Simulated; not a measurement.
ZnInGaO₄:
```yaml
crystal:
  lattice:
    - [1.65755, 0.95699, 8.58412]
    - [-1.65755, 0.95699, 8.58412]
    - [0.00000, -1.91397, 8.58412]
  atoms:
    - { symbol: Zn, position: [0.21869, 0.21869, 0.21869] }
    - { symbol: In, position: [0.00295, 0.00295, 0.00295] }
    - { symbol: Ga, position: [0.78713, 0.78713, 0.78713] }
    - { symbol: O, position: [0.29511, 0.29511, 0.29511] }
    - { symbol: O, position: [0.71124, 0.71124, 0.71124] }
    - { symbol: O, position: [0.12117, 0.12117, 0.12117] }
    - { symbol: O, position: [0.86372, 0.86372, 0.86372] }
```

PBEsol (plane waves, PAW) gives a gap of 1.17 eV without spin–orbit coupling, maximum at Γ, minimum at Γ.

**Question.** What happens when spin–orbit coupling is switched on?

**Answer.** The gap drops by 0.02 eV, to 1.15 eV; maximum at Γ, minimum at Γ.

**Question.** Give the electron effective mass with spin–orbit coupling.

**Answer.** 0.18, 0.19, 0.19 mₑ (principal values).

**Question.** Give the hole effective mass with spin–orbit coupling.

**Answer.** 0.68 along x (mₑ).

Space group R3m. The PBEsol relaxation kept the symmetry of its start.

Potentials: the earlier of the program's two PAW sets. The files were generated under PBE; for other functionals the program regenerates the frozen cores, and for LDA and PBEsol the local potential too.
